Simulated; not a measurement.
Input file of a DFT run on ThP with the program:

```yaml
crystal:
  lattice:
    - [2.0598722057, 1.1892677725, 3.3336701784]
    - [-2.0598722057, 1.1892677725, 3.3336701784]
    - [0.0, -2.378535545, 3.3336701784]
  atoms:
    - { symbol: Th, position: [0.5, 0.5, 0.5] }
    - { symbol: P, position: [0.0, 0.0, 0.0] }
basis:
  ecutwfc: 420
  ecutrho_ratio: 4
kpoints:
  mp_grid: { grid: [10, 10, 10] }
hamiltonian:
  xc: pbesol
scf:
  occupations: { method: gaussian, width: 0.05 }
output:
  forces: true
  stress: true
  eigenvalues: true
relax:
  f_tol: 0.01
  max_steps: 40
  cell: { stress_tol: 0.1, fix: [volume] }
```

The start was a prototype's sites filled with these elements; the Crystallography Open Database holds the compound in this structure.

What the program printed, in part:

```
Pseudopotentials: kind: paw
Pseudopotential: Th, paw, valence charge 12, recommended cutoff 420 eV (normal), Th.paw
Pseudopotential: P, paw, valence charge 5, recommended cutoff 420 eV (normal), P.paw
Crystal: 2 atoms, lattice volume = 49.000 Å³
Basis set: ecut = 420 eV, 941 PW (Γ), exchange–correlation on 60×60×60 points (8 copies of the dense FFT grid, shifted against one another)
Bands: 13, of which v1, the nominal top of the filled ones, is band 9 counted from 1 (8 counted from 0)
Symmetry: 12 space group operations
Space group: R-3m (ITA 166), of the structure as read, at distance tolerance 3.7e-5 Å
k-points: 116 of 1000
Initial density: superposition of atomic densities (neutral atoms: chi_scale 0, normalization atom), corrected by the library's trained network
Initial wavefunctions: pseudopotential atomic-orbital guess
Functional: x = pbesol(κ = 0.804, μ = 0.12346), c = pbesol(β = 0.046)
```

SCF trace (energy estimate counted from the last row; the run made several SCF loops, for ionic steps, more bands or searches for a lower state, numbered loop.iteration):
| iteration | ΔE (eV) | density residual (eV) |
| --- | --- | --- |
| 1.1 | -1.7e-03 | 5.89e-3 |
| 1.2 | 2.7e-04 | 1.07e-3 |
| 1.3 | 4.6e-04 | 3.82e-5 |
| 1.4 | 4.6e-04 | 1.56e-6 |
| 1.5 | 4.6e-04 | 1.31e-7 |
| 1.6 | 4.6e-04 | 2.35e-9 |
| 2.1 | -9.0e-06 | 6.01e-5 |
| 2.2 | -1.0e-06 | 1.92e-5 |
| 2.3 | 2.0e-06 | 8.32e-8 |
| 3.1 | 0.000 | 8.64e-8 |
| 3.2 | 0.000 | 3.36e-8 |
| 3.3 | 0.000 | 2.93e-10 |
| 3.4 | 0.000 | 3.13e-11 |

```
SCF converged after 4 iterations
Free energy (F): -13799.294239 eV
E sigma→0 (E₀):  -13799.293112 eV
Entropy (-TS):   -0.002254 eV (-1.127 meV/atom)
Fermi energy:    13.218584 eV
--- Per-component energies (eV) ---
  E_band       = 1.808162
  E_kinetic    = 297.273404
  E_local      = -389.624785  (includes V_loc(G=0)·N_el)
  E_nonlocal   = 193.971474
  E_hartree    = 97.877694
  E_xc         = -448.597676
  E_vxc        = -240.532051  (∫ρ·V_xc dr)
  E_paw        = -12427.896432  (= ΣΔE_a)
  E_vpaw       = -55.035298  (= ΣTr[D̂ρ^β])
  E_aug_tail   = 0.000002  (compensation charges beyond the density's cutoff)
  E_ewald      = -1122.479089
  E_core_change = 0.183425  (= ΣΔE_core)
  E_smearing   = -0.002254  (= −TS)
--- Forces (eV/Å), atoms counted from 1 ---
  atom   1  Th     0.00000000     0.00000000     0.00000000
  atom   2  P      0.00000000     0.00000000     0.00000000
--- Stress (GPa, compression-positive) ---
       -0.454174       0.000000       0.000000
        0.000000      -0.454174       0.000000
        0.000000       0.000000      -0.532243
  P = ⅓ Tr σ = -0.4802 GPa (-4.802 kbar)
--- Relaxed structure (2 steps of the walk, 2 accepted, 1 SCFs on fresh bases) ---
  F+E_penalty+E_count = -13799.29423870 eV   max|allowed force component| = 1.578e-29 eV/Å   (the final SCF, on the basis selected at the relaxed cell)
  cell:  # Å, volume = 48.9997 Å³
    - [2.05277, 1.18517, 3.35678]
    - [-2.05277, 1.18517, 3.35678]
    - [0.00000, -2.37033, 3.35678]
  atoms:
    - { symbol: Th, position: [0.50000, 0.50000, 0.50000] }
    - { symbol: P, position: [0.00000, 0.00000, 0.00000] }
```

In short (PBEsol): energy lowered by 0.2 meV/atom, pressure -0.5 GPa, gap on the mesh zero (metallic).

Absolute energies hang on the potentials; compare differences alone.

No spin–orbit coupling, a notable omission for heavy elements. The cell is a metal with an odd number of electrons, and spin polarisation wasn't tried.

Wall time of the runs with 2 atoms in the input: PBEsol fixed-volume relaxation, 3 s; PBEsol single point, 5.3 s. They ran on 4 threads of Arm Neoverse V1. Launch command: `dft run input.yaml --threads 4 --pin off --max-ram 4096MiB --backend cpu --events-out ev --progress --plain --runs-dir out`. This isn't a like-for-like benchmark. The hosts were shared with other jobs. The program was a development build.
